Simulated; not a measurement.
Here is the system:

MgSe (rock salt, Fm-3m), a = 5.5082 Å, b = 5.5082 Å, c = 5.5082 Å, α = 90.00°, β = 90.00°, γ = 90.00°; the cell used has 2 atoms.

This is the PBE-relaxed structure.

Problem. All from plane-wave PAW PBE, unless another level is named. Estimate the electron effective mass.

Solution. 0.24, 0.24, 0.48 mₑ (principal values).

Problem. Next, the weight of the conduction-edge state by species (Voronoi cells)?

Solution. Mg 74 %, Se 26 %.

Symmetry was held in the PBE relaxation. The volume moved by -28 % from the start of the relaxation. Spin–orbit coupling is left out wherever it is not named.

Potentials: the later of the program's two PAW sets.

Edges and masses are those of Kohn–Sham bands, whose gap is no quasiparticle gap.
